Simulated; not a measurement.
Relaxed-ion elastic tensor of FeBiO$_{3}$ (cubic perovskite, space group No. 221) in GPa (Voigt order), plane-wave PAW PBE; density 9.00 g/cm³, 11.55 Å³ per atom.

```
     1    2    3     4     5     6
-  ---  ---  ---  ----  ----  ----
1  208  119  119   0.0   0.0   0.0
2  119  208  119   0.0   0.0   0.0
3  119  119  208   0.0   0.0   0.0
4  0.0  0.0  0.0  57.9   0.0   0.0
5  0.0  0.0  0.0   0.0  57.9   0.0
6  0.0  0.0  0.0   0.0   0.0  57.9
```

Q: Is the crystal mechanically stable?

A: Yes: the smallest eigenvalue of C is 57.9 GPa.

Q: Work out the Voigt, Reuss and Hill averages.

A: K_V = 149, K_R = 149, K_H = 149; G_V = 52.5, G_R = 51.7, G_H = 52.1 GPa.

Q: Give Young's modulus, Poisson's ratio, Pugh's ratio and the universal anisotropy index.

A: E = 9KG/(3K + G) = 140 GPa; ν = 0.34; K/G = 2.85 (ductile by the Pugh limit of 1.75); A_U = 5G_V/G_R + K_V/K_R − 6 = 0.08.

Q: Estimate the sound speeds and the Debye temperature.

A: v_l = √((K + 4G/3)/ρ) = 4920 m/s, v_t = √(G/ρ) = 2410 m/s, mean 2700 m/s; Θ = (h/k)(3n/4πV)^(1/3) v_m = 356 K.

Q: Give the Zener ratio and Young's modulus along [100], [110] and [111].

A: A = 2C44/(C11 − C12) = 1.30; 1/E = S11 − 2(S11 − S12 − S44/2)Γ with Γ = 0, 1/4, 1/3 gives 121, 144, 154 GPa.

Space group Pm-3m (cubic perovskite). The workflow started from an entry of the Crystallography Open Database (COD); the relaxed space group is not among those it files for this formula. It is not the phase usual at ambient conditions (space group No. 161). Symmetry was held in the PBE relaxation; whether a distortion lowers the energy is not shown. Magnetic state: ferromagnetic, chosen from 4 collinear starts compared on coarse meshes (ties went to the first, and starts can fall back to one state), not a proven ground state. No Hubbard U is applied. The compound may be a true metal, but semilocal functionals without U, or a wrong spin order, can also close a gap. As this level gives no gap, shear constants depend on the k-mesh and smearing (Fermi–Dirac, 0.1 eV here). On the denser mesh and wider smearing of the elastic run this cell carries a stress of 0.9 GPa. Spin–orbit coupling is left out wherever it is not named.

Potentials: the later of the program's two PAW sets.
